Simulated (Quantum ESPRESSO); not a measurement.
# Band energies of MoSeS

```
CELL_PARAMETERS angstrom
      3.22006     0.00000     0.00000
     -1.61003     2.78866     0.00000
      0.00000     0.00000    12.46670
ATOMIC_POSITIONS crystal
  S  0.33333 0.66667 0.38606
  S  0.66667 0.33333 0.61394
  Se 0.66667 0.33333 0.87333
  Se 0.33333 0.66667 0.12667
  Mo 0.00000 0.00000 0.26354
  Mo 0.00000 0.00000 0.73646
```

PBE (stringent potentials; Quantum ESPRESSO, PseudoDojo norm-conserving, 104 Ry, without SOC); path ΓMKΓALHA,LM,KH; energies in eV from the valence-band maximum.

```csv
k (1/Å),point,band 40,band 41,band 42,band 43,band 44,band 45,band 46,band 47
0.00,Γ,-1.99,-1.99,-1.41,-1.37,0.00,1.92,1.92,2.15
0.38,,-2.35,-2.33,-1.42,-1.31,-0.71,1.14,1.66,1.73
0.75,,-1.98,-1.97,-1.96,-1.82,-1.47,0.90,1.26,1.45
1.13,M,-2.13,-1.72,-1.68,-1.42,-1.26,1.32,1.37,1.72
1.56,,-3.54,-3.16,-2.61,-1.07,-0.90,0.99,1.12,1.99
1.78,K,-3.51,-3.08,-3.08,-0.83,-0.83,0.80,0.85,1.99
1.96,,-3.64,-3.05,-2.69,-1.02,-1.01,0.91,1.12,1.93
2.33,,-2.76,-2.42,-1.86,-1.46,-1.42,0.55,1.36,1.51
2.71,,-2.49,-2.11,-1.37,-1.25,-0.69,1.20,1.57,1.65
3.08,Γ,-1.99,-1.99,-1.41,-1.37,0.00,1.92,1.92,2.15
3.08,A,-2.00,-1.99,-1.99,-0.77,-0.04,1.94,1.94,2.10
3.24,,-2.09,-2.04,-1.84,-0.82,-0.17,1.89,1.92,2.00
3.72,,-2.31,-2.11,-2.07,-1.73,-1.38,0.97,1.32,1.42
4.04,,-2.76,-1.62,-1.61,-1.61,-1.35,1.32,1.33,1.43
4.20,L,-2.82,-1.56,-1.55,-1.49,-1.27,1.34,1.35,1.61
4.37,,-2.79,-2.22,-2.19,-1.21,-1.04,1.30,1.36,1.78
4.69,,-3.81,-2.92,-2.90,-0.91,-0.89,0.94,1.00,1.75
4.85,H,-3.71,-3.02,-3.02,-0.80,-0.80,0.81,0.84,1.74
5.02,,-3.82,-2.88,-2.85,-0.95,-0.95,0.93,1.02,1.73
5.34,,-3.11,-2.22,-2.20,-1.48,-1.38,0.86,1.16,1.61
5.67,,-2.53,-2.11,-1.61,-1.39,-1.04,1.04,1.31,1.56
5.99,,-2.10,-2.03,-1.83,-0.82,-0.18,1.89,1.92,2.02
6.16,A,-2.00,-1.99,-1.99,-0.77,-0.04,1.94,1.94,2.10
6.16,L,-2.82,-1.56,-1.55,-1.49,-1.27,1.34,1.35,1.61
6.41,M,-2.13,-1.72,-1.68,-1.42,-1.26,1.32,1.37,1.72
6.41,K,-3.51,-3.08,-3.08,-0.83,-0.83,0.80,0.85,1.99
6.66,H,-3.71,-3.02,-3.02,-0.80,-0.80,0.81,0.84,1.74
```

The PBE gap is indirect, 0.55 eV, from Γ to 43 % of the way from K to Γ; the smallest direct gap is 1.61 eV.

Spin-orbit splittings are left out.

Geometry relaxed with PBE+D3(BJ).

The structure is a Materials Project entry; no match was found in the copy of COD used, and its stability was not checked.
